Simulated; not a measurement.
ZnInNO in space group P3m1 (No. 156; In on 1b, Zn on 1c, O on 1b, N on 1c) at seven volumes, plane-wave PAW PBEsol, shape and atoms relaxed at each. One row is withheld.

| V (Å³/atom) | P (GPa) |
|---|---|
| 12.580 | 15.32 |
| 12.995 | 9.40 |
| 13.409 | ? |
| 13.824 | 0.00 |
| 14.239 | -3.69 |
| 14.654 | -6.82 |
| 15.068 | -9.48 |

Fit the shown pressures and predict the withheld one.

Third-order Birch–Murnaghan: P = (3/2)B₀(x^(7/2) − x^(5/2))[1 + (3/4)(B′ − 4)(x − 1)] with x = (V₀/V)^(2/3). Least squares on the six rows gives V₀ = 13.824 Å³/atom, B₀ = 132.6 GPa, B′ = 4.31. At V = 13.409, x = 1.0205 and P = 4.32 GPa. The run itself gave 4.33 GPa.

The start of the workflow was typed in or built on a structure type; neither database checked (COD, Materials Project) lists it. Whether it is the stable phase at ambient conditions was not checked. The cell was relaxed with PBEsol under the symmetry of its start; whether a distortion lowers the energy is not shown.

Potentials: the earlier of the program's two PAW sets. The files were generated under PBE; for other functionals the program regenerates the frozen cores, and for LDA and PBEsol the local potential too.
